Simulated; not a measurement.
A starting guess for OsN$_{3}$:

```yaml
crystal:
  lattice:
    - [3.85970, 0.00000, 0.00000]
    - [0.00000, 3.85970, 0.00000]
    - [0.00000, 0.00000, 3.85970]
  atoms:
    - { symbol: Os, position: [0.00000, 0.00000, 0.00000] }
    - { symbol: N, position: [0.00000, 0.50000, 0.00000] }
    - { symbol: N, position: [0.50000, 0.00000, 0.00000] }
    - { symbol: N, position: [0.00000, 0.00000, 0.50000] }
```

Spin-polarised; directions of the starting spins, atom by atom: ↑ 0 0 0.

Question: What pressure does PBE (plane waves, PAW) find here?

Answer: -7.4 GPa.

Question: Cell and atoms are relaxed under the start's symmetry. What changes?

Answer: The volume shrinks by 3.5 % and the energy changes by -12 meV/atom; space group Pm-3m. Structure at the end of this first relaxation, on a coarse k-mesh:
```yaml
crystal:
  lattice:
    - [3.81352, 0.00000, 0.00000]
    - [0.00000, 3.81352, 0.00000]
    - [0.00000, 0.00000, 3.81352]
  atoms:
    - { symbol: Os, position: [0.00000, 0.00000, 0.00000] }
    - { symbol: N, position: [0.00000, 0.50000, 0.00000] }
    - { symbol: N, position: [0.50000, 0.00000, 0.00000] }
    - { symbol: N, position: [0.00000, 0.00000, 0.50000] }
```

The start of the workflow was typed in or built on a structure type; neither database checked (COD, Materials Project) lists it. Its standing as an ambient phase is unchecked. The cell was relaxed with PBE under the symmetry of its start; whether a distortion lowers the energy is not shown. The relaxation began spin-polarised and ended with a small net moment of 0.33 μB per cell, mostly on N; earlier steps lay slightly lower in energy, so this may not be the lowest magnetic state. The cell computed holds one Os atom, so no antiferromagnetic order between Os atoms was within reach. Its formation energy is positive at this level, so the cell may be metastable or incomplete. Scalar-relativistic: spin–orbit coupling is off unless named, which matters more the heavier the elements.

Potentials: the later of the program's two PAW sets.
